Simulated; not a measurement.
# Calculated field gradients at the nuclei for MoS2

The cell is a COD entry, atoms as given.

Space group P6_3/mmc (No. 194); a = 3.1690, c = 12.3240 Å, γ = 120.00°.

```csv
site,Wyckoff,site symmetry,x,y,z
Mo,2c,-6m2,0.3333,0.6667,0.2500
S,4f,3m.,0.3333,0.6667,0.6230
```

One atom of each set is listed.

Method: Kohn–Sham DFT, PBE, plane waves and PAW, scalar-relativistic, collinear spin, 420 eV cutoff, Γ-centred 11×11×3 k-points, Fermi–Dirac smearing 0.02 eV. Start moments as typed (μB): 2 on each Mo, none on the rest.

Conventions: |V_zz| ≥ |V_yy| ≥ |V_xx|, η = (V_xx − V_yy)/V_zz, C_Q = eQV_zz/h.

⁹⁵Mo: I = 5/2, Q = -22.00 mb; S-33: I = 3/2, Q = -69.40 mb. Q values from Pyykkö, Mol. Phys. 116, 1328 (2018).

| site | atoms | first shell | V_zz (10²¹ V/m²) | η | C_Q (MHz) |
| --- | --- | --- | --- | --- | --- |
| Mo | 2 | 6 S at 2.41 Å | -7.53 | 0.00 | 4.01 |
| S | 4 | 3 Mo at 2.41 Å | -5.24 | 0.00 | 8.79 |

An axis of threefold or higher order runs through Mo and S, so V_zz lies along it and η is zero.

Without spin–orbit coupling (the program notes it for Mo) the gradients can shift by some per cent, and by up to a factor of two, as the program warns. The start moments die out, and the run ends without spin.

The run took 3 s of wall time (9.8 s of CPU time) and 0.65 GiB at its peak, on 4 threads of AMD EPYC 9R45 96-Core Processor (Zen 5) (x86_64; 48 cores open to the job, memory cap 10.0 GiB, no GPU), a shared host with a load of 0.7 a core.
